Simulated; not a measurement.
**CaC2-type CmC2**

Method: PBE+U (U_eff = 4 eV on Cm 5f), scalar-relativistic; collinear spin; PAW, 420 eV, 10×10×5 k-mesh, Gaussian smearing of 0.05 eV. The datasets are the program's generated set soft_2.

```
CELL_PARAMETERS angstrom
0.00000 3.78531 0.00000
3.78531 0.00000 0.00000
3.78531 3.78531 -6.35581
ATOMIC_POSITIONS crystal
Cm 0.00000 0.00000 0.00000
C 0.39767 0.39767 0.60233
C 0.60233 0.60233 0.39767
Cm 0.00000 0.00000 0.50000
C 0.39767 0.39767 0.10233
C 0.60233 0.60233 0.89767
```

The structure was built from a prototype; whether the compound forms in it isn't claimed.

Magnetic state: antiferromagnetic, site spin moments Cm 6.57, -6.57 μB.

The run above is the reference. The same cell was run again with other input settings; several of them aren't fit for production, so the rows show the settings' effect and aren't properties of the material.

```tsv
keys changed	outcome	ΔE (meV/atom)	P (GPa)	gap on the mesh (eV)	cell moment (μB)	largest force component (eV/Å)	SCF iterations	rough core-seconds	new warnings
none (reference)	converged	0.0	0.0	metal	0.00	0.005	–	–	–
scf.occupations.method: "gaussian" → "fermi_dirac"; scf.occupations.width: 0.05 → 0.01; hamiltonian.dispersion: "d4"	converged	–	-4.9	metal	0.00	0.018	9	30	anti translation declined
basis.ecutwfc: 420 → "250 eV"; scf.occupations.width: 0.05 → null; scf.occupations.method: "gaussian" → "tetrahedron_uncorrected"	converged	1179.6	1.4	metal	0.00	0.760	12	17	band table not solved further; cutoff below recommended
scf.algorithm: "density_mixing"	converged	0.0	0.0	metal	0.00	0.005	9	30	anti translation declined
basis.xc_grid: 1	converged	0.0	0.0	metal	0.00	0.005	9	30	anti translation declined
```

These changes also left energy (to 0.1 meV/atom), pressure, gap, moment and forces as in the reference: scf.lower_state_search: "light".

ΔE is the energy with the smearing extrapolated to zero. It is left out where the change alters the Hamiltonian or the spin treatment. The varied runs start from atomic densities (corrected by the program's trained start where that serves), with the default search for lower states unless a row changes it, while the reference went on from a saved state, so a magnet may end in another state whatever the setting.

Q: What happens with these changes: basis.ecutwfc: 420 → "300 eV"?

A: outcome converged, ΔE (meV/atom) 193.8, P (GPa) 0.5, gap on the mesh (eV) metal, cell moment (μB) 0.00, largest force component (eV/Å) 0.269, SCF iterations 9, rough core-seconds 18, new warnings anti translation declined; cutoff below recommended.

The pair part of a dispersion correction pulls inward (a three-body part mostly pushes out), and in metals and ionic crystals with large ions it often overbinds.

3 further runs (cut off, refused for memory, with changed atoms or starts, or in doubt) are left out.

Of the reference: Spin–orbit coupling, which matters for such heavy elements, is left out. The run wasn't fully tested for a lower electronic state. Site moments are of spin, integrated over atomic spheres.

Hardware for the timed runs behind this: 2 threads of Intel Xeon Platinum 8488C (Sapphire Rapids). The hosts were shared with other jobs. The program was a development build.
